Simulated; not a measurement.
GaN in space group P-6m2 (No. 187; Ga on 1a, N on 1f) under volume change, the unnamed program at the PBEsol level (PAW), shape and atoms relaxed at each volume.

| V (Å³/atom) | E − E(relaxed) (meV/atom) | P (GPa) |
|---|---|---|
| 9.044 | 57.3 | 22.45 |
| 9.342 | 24.0 | 13.66 |
| 9.640 | 5.6 | 6.25 |
| 9.939 | 0.0 | -0.01 |
| 10.237 | (withheld) | (withheld) |
| 10.535 | (withheld) | (withheld) |
| 10.833 | 40.6 | -13.28 |

**Question.** What belongs in the gaps?

**Answer.** 
- 10.237, E − E(relaxed) (meV/atom): 5.1
- 10.237, P (GPa): -5.29
- 10.535, E − E(relaxed) (meV/atom): 19.2
- 10.535, P (GPa): -9.69

**Question.** What does a third-order Birch–Murnaghan fit give for V₀, B₀ and B′?

**Answer.** V₀ = 9.94 Å³/atom, B₀ = 190 GPa, B′ = 4.8.

The cell is a constructed one: a structure type filled with these elements; neither database checked (COD, Materials Project) lists it. It is not the phase usual at ambient conditions (space group No. 186, 216). Symmetry was held in the PBEsol relaxation. At this level the phase is dynamically unstable (imaginary phonons). Scalar-relativistic: spin–orbit coupling is off unless named, which matters more the heavier the elements.

Potentials: the earlier of the program's two PAW sets. The files were generated under PBE; for other functionals the program regenerates the frozen cores, and for LDA and PBEsol the local potential too.
